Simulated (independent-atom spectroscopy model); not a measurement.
## X-ray fluorescence of La₂MnVO₆

Material: La₂MnVO₆, density 6.188 g/cm³ (from a DFT-relaxed cell). Simulated primary fluorescence of a thick homogeneous sample (Sherman equation, xraylib cascade cross sections); no secondary enhancement or detector response. Only a fixed set of main lines is modelled (Kα, Kβ; from Sc Lℓ, Lη, Lα, Lβ1-4,6,15, Lγ1-3; from Gd Mα and Mβ, which are rough), and Siegbahn partners within 80 eV are merged at their weighted mean. Lines under 1 keV or 0.3 % are left out.

Conditions: 22.163 keV photons, incidence 90°, take-off 30° from the surface.

| energy (keV) | assignment | relative intensity | depth (μm) |
| --- | --- | --- | --- |
| 4.121 | La Lℓ | 2.9 | 2.6 |
| 4.529 | La Lη | 1.5 | 3.3 |
| 4.649 | La Lα1,2 | 100.0 | 3.5 |
| 4.950 | V Kα1,2 | 70.1 | 4.1 |
| 5.042 | La Lβ1 | 72.9 | 4.3 |
| 5.062 | La Lβ4 | 18.9 | 4.4 |
| 5.143 | La Lβ3 | 30.1 | 4.5 |
| 5.212 | La Lβ6 | 1.2 | 4.7 |
| 5.384 | La Lβ2,15 | 23.5 | 5.1 |
| 5.427 | V Kβ1,3 | 11.6 | 5.2 |
| 5.792 | La Lγ1 | 6.2 | 2.2 |
| 5.895 | Mn Kα1,2 | 52.2 | 1.8 |
| 6.069 | La Lγ2,3 | 4.9 | 1.9 |
| 6.490 | Mn Kβ1,3 | 7.8 | 2.0 |

The depth is the 1/e sampling depth of each line in this geometry.

Task: How do the shares of the listed intensity compare with the atomic fractions?

Result: La: 64.9 % of the intensity, 20.0 % of the atoms; V: 20.2 % of the intensity, 10.0 % of the atoms; Mn: 14.9 % of the intensity, 10.0 % of the atoms. Excitation, fluorescence yield and absorption in the matrix differ from line to line. No peak is listed for O (not excited, outside the range or under the cut).
